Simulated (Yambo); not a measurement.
Optical response of WSe2 bilayer

```
WSe2
1.0
    3.28369     0.00000     0.00000
   -1.64184     2.84376     0.00000
    0.00000     0.00000    29.40000
Se W
4 2
Cartesian
  0.00000   1.89584  -4.88174
  0.00000   1.89584  -1.51234
  1.64184   0.94792   1.51234
  1.64184   0.94792   4.88174
  1.64184   0.94792  -3.19670
  0.00000   1.89584   3.19670
```

Yambo, RPA with local fields on PBE bands; 12×12×1 mesh, 113 bands, 2 Ry local-field block, 0.2 eV broadening; field along x.

| E (eV) | Im α (Å) | Re α (Å) | Im α, independent particles |
|---|---|---|---|
| 0.0 | 0.00 | 14.5 | 0.00 |
| 0.5 | 0.30 | 14.9 | 0.32 |
| 1.0 | 0.80 | 16.1 | 0.87 |
| 1.5 | 2.77 | 18.8 | 3.09 |
| 2.0 | 7.32 | 21.6 | 8.49 |
| 2.5 | 14.5 | 17.9 | 15.9 |
| 3.0 | 18.8 | 10.4 | 18.2 |
| 3.5 | 18.9 | 6.71 | 18.3 |
| 4.0 | 16.1 | 3.42 | 16.1 |
| 4.5 | 14.7 | -1.90 | 15.2 |
| 5.0 | 11.3 | -0.77 | 12.1 |
| 5.5 | 11.4 | -1.78 | 12.4 |
| 6.0 | 9.25 | -3.19 | 10.00 |
| 6.5 | 7.50 | -3.52 | 7.91 |
| 7.0 | 6.40 | -3.59 | 6.58 |
| 7.5 | 5.04 | -3.15 | 5.25 |
| 8.0 | 4.60 | -2.86 | 4.84 |
| 8.5 | 3.86 | -1.84 | 4.20 |
| 9.0 | 3.93 | -2.11 | 4.38 |
| 9.5 | 3.55 | -1.63 | 4.08 |
| 10.0 | 3.99 | -1.37 | 4.87 |
| 10.5 | 4.06 | -1.73 | 4.83 |
| 11.0 | 4.09 | -2.54 | 4.53 |
| 11.5 | 3.16 | -2.80 | 3.48 |
| 12.0 | 2.71 | -2.54 | 3.02 |
| 12.5 | 2.36 | -2.23 | 2.66 |
| 13.0 | 2.21 | -2.52 | 2.36 |
| 13.5 | 1.92 | -2.27 | 2.10 |
| 14.0 | 1.58 | -2.15 | 1.72 |
| 14.5 | 1.67 | -1.92 | 1.83 |
| 15.0 | 1.38 | -2.01 | 1.43 |
| 15.5 | 1.23 | -1.86 | 1.30 |
| 16.0 | 1.21 | -1.80 | 1.24 |
| 16.5 | 0.99 | -1.71 | 0.99 |
| 17.0 | 0.95 | -1.46 | 1.01 |
| 17.5 | 1.05 | -1.41 | 0.81 |
| 18.0 | 1.05 | -1.53 | 0.65 |

α is the in-plane polarisability per area of the layer, a length; absorbance is 4πω Im α/c. Structure narrower than a few tenths of an eV can come from the finite k mesh. Convergence of the RPA response with its 12×12×1 mesh was not tested. No excitonic effects at this level.

Without spin-orbit coupling, band edges of such heavy elements can be off by tenths of an eV.

Geometry relaxed with PBE+D3(BJ).

The potentials are those of PseudoDojo's stringent table.
